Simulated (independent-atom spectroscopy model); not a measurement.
Simulated ion backscattering from a thin film (Rutherford cross sections with L'Ecuyer screening, mean atomic weights, no energy loss or resonances); ideal resolution, and atoms about as light as the ion give no peak. Conditions: 2 MeV ⁴He ions, scattering angle 160°.

Task: Which composition gives this spectrum?

```
energy (keV)  relative intensity
        1483                 5.3
        1514               100.0
        1804                71.1
```

In this model the signal per atom, relative to the largest, is 0.150 for the peak at 1483, 0.176 for the peak at 1514, 1.00 for the peak at 1804.

A. SmCr₂Fe₁₀
B. Sm₂Cr₃Fe₁₈
C. Sm₂CrFe₁₆
D. Sm₂Cr₂Fe₁₅

Result: C. Assignments: 1483 Cr, 1514 Fe, 1804 Sm. Intensity over signal per atom gives Cr 5.3/0.150 ≈ 36, Fe 100.0/0.176 ≈ 570, Sm 71.1/1.00 ≈ 71, in the ratio 1 : 16 : 2.
